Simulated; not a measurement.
MgZnS$_{2}$ in space group P3m1 (No. 156; Mg on 1b, S on 1b, Zn on 1c, S on 1c) at seven volumes, the unnamed program at the PBEsol level (PAW), shape and atoms relaxed at each. One row is withheld.

| V (Å³/atom) | P (GPa) | gap on the k-mesh (eV) |
|---|---|---|
| 18.986 | 7.65 | 2.76 |
| 19.612 | 4.69 | 2.63 |
| 20.237 | ? | ? |
| 20.863 | 0.00 | 2.38 |
| 21.489 | -1.84 | 2.27 |
| 22.115 | -3.41 | 2.16 |
| 22.741 | -4.75 | 2.05 |

Problem. Fit the shown pressures and predict the withheld one.

Solution. Third-order Birch–Murnaghan: P = (3/2)B₀(x^(7/2) − x^(5/2))[1 + (3/4)(B′ − 4)(x − 1)] with x = (V₀/V)^(2/3). Least squares on the six rows gives V₀ = 20.864 Å³/atom, B₀ = 66.29 GPa, B′ = 4.28. At V = 20.237, x = 1.0206 and P = 2.16 GPa. The run itself gave 2.16 GPa.

Problem. Do the same for the gap.

Solution. A parabola in y = ln(V/V₀) gives E_g = 2.38 + (-3.9)y + (1)y² eV; at y = -0.0305 that is 2.50 eV. The run gave 2.50 eV.

The start of the workflow was typed in or built on a structure type; neither database checked (COD, Materials Project) lists it. Its standing as an ambient phase is unchecked. The cell was relaxed with PBEsol under the symmetry of its start; its stability against distortions is not shown here. The volume moved by 20 % from the start of the relaxation.

Potentials: the earlier of the program's two PAW sets. The files were generated under PBE; for other functionals the program regenerates the frozen cores, and for LDA and PBEsol the local potential too.
